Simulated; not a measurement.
An input:

Input:
```yaml
crystal:
  lattice:
    - [0.0, 1.9011333273, 1.9011333273]
    - [1.9011333273, 0.0, 1.9011333273]
    - [1.9011333273, 1.9011333273, 0.0]
  atoms:
    - { symbol: Os, position: [0.0, 0.0, 0.0] }
kpoints:
  mp_grid: { grid: [18, 18, 18] }
  band_path:
    path:
      - [[0.0, 0.0, 0.0], [0.5, 0.0, 0.5], [0.625, 0.25, 0.625]]  # Γ-X-U
      - [[0.375, 0.375, 0.75], [0.0, 0.0, 0.0], [0.5, 0.5, 0.5], [0.5, 0.25, 0.75], [0.5, 0.0, 0.5]]  # K-Γ-L-W-X
    npoints: 18
basis: { xc_grid: 2 }
hamiltonian:
  xc: lda
  pseudopotentials: { kind: paw }
scf:
  n_extra_bands: 8
  convergence: { dr2_threshold: 0.0000000001 }
  occupations: { method: gaussian, width: 0.1 }
checkpoint: { write: metal.run }
output:
  forces: true
  stress: true
  eigenvalues: true
  cutoff_correction: 700 eV
  dos:
    e_range: [-15.0, 12.0]
    de: 0.05
    nscf_kmesh: { grid: [28, 28, 28] }
    projected: { site_lists: { cell: [Os] } }
```

How many symmetry operations and irreducible k-points will the run report?

48 operations, 195 of 5832 k-points.

With a cutoff of 420 eV, how many plane waves at Γ?

283.

It took very roughly 9 core-seconds on shared server cores.

Space group Fm-3m (fcc (Cu type)). The workflow started from an entry of the Crystallography Open Database (COD), which files this formula under 2 space groups. It is not the phase usual at ambient conditions (space group No. 194). The cell was relaxed with LDA under the symmetry of its start; its stability against distortions is not shown here. No spin polarisation was allowed. Scalar-relativistic: spin–orbit coupling is off unless named, which matters more the heavier the elements.

Potentials: the later of the program's two PAW sets.

The program is a plane-wave DFT code.
